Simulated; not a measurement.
ZnO (wurtzite, P6_3mc) at seven volumes, PBE in a plane-wave PAW code, shape and atoms relaxed at each. One row is withheld.

| V (Å³/atom) | P (GPa) | gap on the k-mesh (eV) |
|---|---|---|
| 11.221 | 15.02 | 0.87 |
| 11.591 | 9.17 | 0.83 |
| 11.961 | 4.21 | 0.78 |
| 12.331 | 0.00 | 0.74 |
| 12.701 | -3.58 | 0.70 |
| 13.071 | -6.62 | 0.65 |
| 13.441 | ? | ? |

Task: Fit the shown pressures and predict the withheld one.

Result: P = (3/2)B₀(x^(7/2) − x^(5/2))[1 + (3/4)(B′ − 4)(x − 1)] with x = (V₀/V)^(2/3). Least squares on the six rows gives V₀ = 12.331 Å³/atom, B₀ = 129 GPa, B′ = 4.42. At V = 13.441, x = 0.9442 and P = -9.19 GPa. The run itself gave -9.20 GPa.

Task: Do the same for the gap.

Result: A parabola in y = ln(V/V₀) gives E_g = 0.74 + (-1.5)y + (-1)y² eV; at y = 0.0862 the fit, with its coefficients unrounded, gives 0.61 eV. The run gave 0.61 eV.

The PBE relaxation kept the symmetry of its start.

Potentials: the earlier of the program's two PAW sets.
